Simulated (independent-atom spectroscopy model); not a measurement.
## X-ray reflectivity of La₂O₃ / Ta / C / ZrO₂ / GaAs

Calculated: specular X-ray reflectivity by Parratt recursion with Névot-Croce roughness and Henke factors; no beam divergence or background; θ is the grazing angle of incidence, not 2θ. Photon energy 17479.3 eV; layers from the top.

```csv
layer,density (g/cm³),thickness (nm),roughness of its top (nm)
La₂O₃,5.97,7.43,0.42
Ta,14.82,43.1,0.37
C,2.04,5.97,0.89
ZrO₂,5.31,1.72,0.57
GaAs,5.32,substrate,0.57
```

(θ (°), log₁₀ R): (0.060, -0.01), (0.070, -0.02), (0.080, -0.02), (0.090, -0.02), (0.100, -0.03), (0.110, -0.03), (0.120, -0.04), (0.130, -0.04), (0.140, -0.05), (0.150, -0.06), (0.160, -0.08), (0.170, -0.10), (0.180, -0.13), (0.190, -0.17), (0.200, -0.24), (0.210, -0.34), (0.220, -0.48), (0.230, -0.68), (0.240, -0.89), (0.250, -1.08), (0.260, -1.09), (0.270, -1.29), (0.280, -1.20), (0.290, -1.33), (0.300, -1.48), (0.310, -1.38), (0.320, -1.55), (0.330, -1.76), (0.340, -1.67), (0.350, -1.76), (0.360, -2.11), (0.370, -2.15), (0.380, -2.08), (0.390, -2.38), (0.400, -3.02), (0.410, -2.76), (0.420, -2.68), (0.430, -3.05), (0.440, -4.14), (0.450, -3.82), (0.460, -2.99), (0.470, -2.80), (0.480, -3.15), (0.490, -3.48), (0.500, -2.75), (0.510, -2.63), (0.520, -2.96), (0.530, -3.08), (0.540, -2.69), (0.550, -2.67), (0.560, -2.99), (0.570, -3.05), (0.580, -2.82), (0.590, -2.87), (0.600, -3.18), (0.610, -3.26), (0.620, -3.14), (0.630, -3.24), (0.640, -3.54), (0.650, -3.74)

The reflectivity stays below one half from 0.21° on. Away from its ends the grid shows 10 minima deeper than 0.02 in log₁₀ R, and log₁₀ R is -3.7 at 0.65°. Above the critical angle this step would barely resolve the fastest fringes.
